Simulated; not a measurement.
According to PBEsol in a plane-wave PAW code, V2O3 in the corundum structure (R-3c) relaxes to a = 4.775 Å, c = 14.235 Å. V has 6 nearest neighbours from 1.95 Å (octahedral). Its formation energy from the elements is -2.32 eV/atom, with no fitted shifts.

Electronic character: metallic (no gap). The magnetic state found is ferromagnetic. The net moment is 0.44 μB per atom.

An equation-of-state fit gives a bulk modulus of 249 GPa. The relaxed-ion elastic constants in GPa are C11 = 342, C12 = 153, C13 = 207, C14 = -21.8, C33 = 421, C44 = 157. The elastic constants imply a Debye temperature near 724 K.

The cell was relaxed with PBEsol under the symmetry of its start. The final state is ferromagnetic, chosen from 5 collinear starts compared on coarse meshes (ties went to the first, and starts can fall back to one state), not a proven ground state. No Hubbard U is applied. The compound may be a true metal, but semilocal functionals without U, or a wrong spin order, can also close a gap. As this level gives no gap, shear constants depend on the k-mesh and smearing (Fermi–Dirac, 0.1 eV here). The references are the lowest solids computed at this level, not always the standard phases (solids in place of the gases).

Potentials: the earlier of the program's two PAW sets. The files were generated under PBE; for other functionals the program regenerates the frozen cores, and for LDA and PBEsol the local potential too.
